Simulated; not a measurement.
Input file for the program:

Input:
```yaml
crystal:
  lattice:
    - [4.245409547, 0.0, 0.0]
    - [0.0, 4.245409547, 0.0]
    - [0.0, 0.0, 4.245409547]
  atoms:
    - { symbol: Tl, position: [0.0, 0.0, 0.0] }
    - { symbol: I, position: [0.5, 0.5, 0.5] }
kpoints:
  mp_grid: { grid: [7, 7, 7] }
  band_path:
    path:
      - [[0.0, 0.0, 0.0], [0.0, 0.5, 0.0], [0.5, 0.5, 0.0], [0.0, 0.0, 0.0], [0.5, 0.5, 0.5], [0.0, 0.5, 0.0]]  # Γ-X-M-Γ-R-X
      - [[0.5, 0.5, 0.5], [0.5, 0.5, 0.0]]  # R-M
      - [VBM, CBM]
    npoints: 18
hamiltonian:
  xc: r2scan
  dispersion: d4
  pseudopotentials: { kind: paw }
scf:
  n_extra_bands: 8
  convergence: { dr2_threshold: 0.0000000001 }
  occupations: { method: fixed }
checkpoint: { write: static.run }
output:
  forces: true
  stress: true
  eigenvalues: true
  cutoff_correction: 700 eV
  dos:
    e_range: [-15.0, 12.0]
    de: 0.05
    nscf_kmesh: { grid: [10, 10, 10] }
    projected: { site_lists: { cell: [I, Tl] } }
```

Output (shortened):

```
Pseudopotential: Tl, paw, valence charge 13
Pseudopotential: I, paw, valence charge 17
Functional definition: r2SCAN
Crystal: 2 atoms, lattice volume = 76.517 Å³
Basis set: ecut = 500 eV, 1935 PW (Γ), exchange–correlation on 128×128×128 points (64 copies of the dense FFT grid, shifted against one another)
Bands: 23, of which v1, the nominal top of the filled ones, is band 15 counted from 1 (14 counted from 0)
Symmetry: 48 space group operations
Space group: Pm-3m (ITA 221), of the structure as read, at distance tolerance 4.2e-5 Å
k-points: 20 of 343
SCF iter   1: F=—  HF=-18988.334237 eV  |F-HF|=—  |Δ(HF+E_count)|=         —  Δρ=5.54e-3  dr2=2.05e-2  dr2_τ=2.88e-3  ethr=1.77e-3  ⟨swp⟩=4.8  Hψ=1883  notcnv=0  defer=114
preconditioner: auto → Resta (q_TF=auto, 2.334 Å⁻¹)
SCF iter   2: F=—  HF=-18988.326955 eV  |F-HF|=—  |Δ(HF+E_count)|=   7.28e-3  Δρ=1.75e-3  dr2=2.27e-3  dr2_τ=3.93e-4  ethr=6.82e-5  ⟨swp⟩=2.5  Hψ=858  notcnv=0  defer=117
SCF iter   3: F=—  HF=-18988.326667 eV  |F-HF|=—  |Δ(HF+E_count)|=   2.88e-4  Δρ=4.15e-4  dr2=1.77e-4  dr2_τ=5.61e-6  ethr=7.58e-6  ⟨swp⟩=2.0  Hψ=626  notcnv=0  defer=117
SCF iter   4: F=—  HF=-18988.326755 eV  |F-HF|=—  |Δ(HF+E_count)|=   8.79e-5  Δρ=9.85e-5  dr2=6.77e-6  dr2_τ=2.28e-7  ethr=5.89e-7  ⟨swp⟩=2.0  Hψ=642  notcnv=0  defer=117
SCF iter   5: F=—  HF=-18988.326767 eV  |F-HF|=—  |Δ(HF+E_count)|=   1.22e-5  Δρ=2.36e-5  dr2=5.82e-7  dr2_τ=1.08e-8  ethr=2.26e-8  ⟨swp⟩=2.0  Hψ=703  notcnv=0  defer=115
SCF iter   6: F=—  HF=-18988.326766 eV  |F-HF|=—  |Δ(HF+E_count)|=   1.19e-6  Δρ=5.16e-6  dr2=1.79e-8  dr2_τ=7.59e-10  ethr=1.94e-9  ⟨swp⟩=2.0  Hψ=703  notcnv=0  defer=113
SCF iter   7: F=—  HF=-18988.326766 eV  |F-HF|=—  |Δ(HF+E_count)|=   3.19e-8  Δρ=7.07e-7  dr2=3.08e-10  dr2_τ=1.52e-11  ethr=5.97e-11  ⟨swp⟩=2.0  Hψ=603  notcnv=0  defer=113
SCF iter   8: F=-18988.326766 eV  HF=-18988.326766 eV  |F-HF|=3.64e-12  |Δ(HF+E_count)|=  5.89e-10  Δρ=1.30e-7  dr2=1.19e-11  dr2_τ=2.53e-13  ethr=1.00e-12  ⟨swp⟩=12.7  Hψ=2956  notcnv=0
SCF 1 converged in 8 iterations: F = -18988.326766 eV  dr2 = 1.19e-11
NSCF: frozen V_eff on 20 k-points
NSCF: frozen V_eff on 20 k-points
NSCF: frozen V_eff on 20 k-points
NSCF: frozen V_eff on 20 k-points
NSCF: frozen V_eff on 1 k-points
NSCF: frozen V_eff on 17 k-points
NSCF: frozen V_eff on 12 k-points
NSCF: frozen V_eff on 12 k-points
NSCF: frozen V_eff on 8 k-points
NSCF: frozen V_eff on 20 k-points
NSCF: frozen V_eff on 1 k-points
NSCF: frozen V_eff on 9 k-points
NSCF: frozen V_eff on 5 k-points
NSCF: frozen V_eff on 129 k-points
NSCF: frozen V_eff on 56 k-points
SCF converged after 8 iterations
Free energy (F): -18988.326766 eV
Harris-Foulkes:  -18988.326766 eV  (|F-HF|=3.64e-12)
Internal energy: -18988.326766 eV  (E = F + TS)
E sigma→0 (E₀):  -18988.326766 eV
Estimated correction to a cutoff of 700 eV: -0.001564 eV
Fermi energy:    5.448142 eV
--- Per-component energies (eV) ---
  E_band       = -424.656181
  E_kinetic    = 520.481980
  E_local      = -2935.363330  (includes V_loc(G=0)·N_el)
  E_nonlocal   = 227.463018
  E_hartree    = 1371.176123
  E_xc         = -340.012630
  E_vxc        = -296.648548  (∫ρ·V_xc dr)
  E_paw        = -15028.012246  (= ΣΔE_a)
  E_vpaw       = -703.201037  (= ΣTr[D̂ρ^β])
  E_aug_tail   = -0.000004  (compensation charges beyond the density's cutoff)
  E_vtau       = 20.259317  (kinetic-family band-sum trace: ∫τ·v_τ [+ j·A + Jᵃ·Aᵃ] dr)
  E_ewald      = -2804.926095
  E_disp       = -0.246395  (pairwise vdW)
  E_core_change = 1.112814  (= ΣΔE_core)
  E_smearing   =  0.000000  (= −TS)
  E_closure    = 0.000000  (closes the sum)
  Σ components = -18988.326766   (vs F -18988.326766, Δ=0.00e0)
  [band-id]    e_kinetic+e_local+e_nonlocal+2·e_hartree+e_vxc+e_vpaw+e_augmentation_tail+e_vtau = -424.656359   (vs E_band -424.656181, Δ=-1.77e-4)
--- Forces (eV/Å), atoms counted from 1 ---
  atom   1  Tl     0.00000000     0.00000000     0.00000000
  atom   2  I      0.00000000     0.00000000     0.00000000
  max |Σ_I F_I| component: 0.0 eV/Å
--- Stress (GPa, compression-positive) ---
       -0.000184       0.000000       0.000000
        0.000000      -0.000184       0.000000
        0.000000       0.000000      -0.000184
  P = ⅓ Tr σ = -0.0002 GPa (-0.002 kbar)
--- Band table (eV; the first three rows and the last of 20) ---
  k-point 0: bands = ["-38.9453", "-38.9453", "-38.9453", "-38.9443", "-38.9443", "-6.4406", "-5.1576", "-5.1576", "-5.0565", "-5.0565", "-5.0565", "1.1184", "4.5939", "4.5939", "4.5939", "11.8600", "11.8600", "12.3411", "12.3411", "12.3411", "16.0768", "17.8132", "17.8132"]
  k-point 1: bands = ["-38.9453", "-38.9453", "-38.9453", "-38.9443", "-38.9442", "-6.3825", "-5.1567", "-5.1432", "-5.0629", "-5.0629", "-5.0560", "0.9120", "4.6468", "4.6870", "4.6870", "10.9204", "11.9830", "12.0073", "12.0073", "12.9877", "17.0590", "17.5512", "17.5512"]
  k-point 2: bands = ["-38.9453", "-38.9453", "-38.9453", "-38.9443", "-38.9439", "-6.2436", "-5.1546", "-5.1112", "-5.0771", "-5.0771", "-5.0548", "0.4467", "4.9094", "4.9149", "4.9149", "9.2993", "11.2889", "11.2889", "12.3294", "14.8557", "16.1634", "17.7526", "17.7526"]
  k-point 19: bands = ["-38.9455", "-38.9455", "-38.9455", "-38.9433", "-38.9433", "-5.7511", "-5.1253", "-5.1253", "-5.0719", "-5.0353", "-5.0353", "1.9176", "3.7112", "3.7910", "3.7910", "7.8193", "7.8193", "8.2884", "17.7031", "18.1616", "18.1616", "20.7794", "20.8988"]
```

Cost: roughly 21 core-seconds on shared cores.

The first step of the workflow began from a Materials Project structure, measured or hypothetical; the Crystallography Open Database files this formula in space group No. 221, but the cells were not matched. Its standing as an ambient phase is unchecked. The cell was relaxed with r²SCAN+D4 under the symmetry of its start; whether a distortion lowers the energy is not shown. Scalar-relativistic: spin–orbit coupling is off unless named, which matters more the heavier the elements.

Potentials: the later of the program's two PAW sets.

The program is a plane-wave DFT code.
